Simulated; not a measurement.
According to PBE+D3(BJ) (plane waves, PAW), N in the tetragonal phase (P4_2/mnm; N on 4f) relaxes to a = 4.088 Å, c = 5.340 Å.

The Kohn–Sham gap is 6.98 eV (indirect). The valence maximum lies at A and the conduction minimum at Γ.

The workflow started from a Materials Project entry (that database holds measured and hypothetical structures alike); the Crystallography Open Database copy checked does not list it. It is not the usual solid phase (space group No. 205). Symmetry was held in the PBE+D3(BJ) relaxation; whether a distortion lowers the energy is not shown. The substance is a gas or liquid at ambient conditions.

Potentials: the earlier of the program's two PAW sets.
